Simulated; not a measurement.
Hf₂CF₂ as a free-standing sheet: computed properties

Hf$_{2}$CF$_{2}$:
```
CELL_PARAMETERS angstrom
      3.27453     0.00000     0.00000
     -1.63726     2.83582     0.00000
      0.00000     0.00000    37.00000
ATOMIC_POSITIONS crystal
  F  0.33333 0.66667 0.43102
  Hf 0.66667 0.33333 0.46756
  C  0.00000 0.00000 0.50000
  Hf 0.33333 0.66667 0.53244
  F  0.66667 0.33333 0.56898
```
The layer is periodic in x and y and isolated along z.

Method: DFT-PBE with PAW potentials. Lattice and atoms are relaxed at this level; other levels are named.

Structure:

| Property | Result |
|---|---|
| In-plane lattice | a = 3.275 Å |
| Distance between the outermost nuclei | 5.10 Å |

Electronic structure:

| Quantity | Result |
|---|---|
| Electronic character | metallic |
| Work function | 3.66 eV |
| Gap with spin–orbit coupling | none |

Phonons:

| Item | Result |
|---|---|
| Highest zone-centre frequency | 665 cm^-1 |
| Dynamical stability at Γ | no clearly imaginary mode |

Space group P-3m1 (M2XT2 MXene (fcc sites)-type). The layer was typed in or built on a layer type; whether it exists free-standing was not checked. Symmetry was held in the PBE relaxation. The run is not spin-polarised. As this level gives no gap, phonon frequencies hold no LO–TO term and depend on the k-mesh and smearing (Fermi–Dirac, 0.1 eV here). Spin–orbit coupling is left out wherever it is not named.

Potentials: the later of the program's two PAW sets.
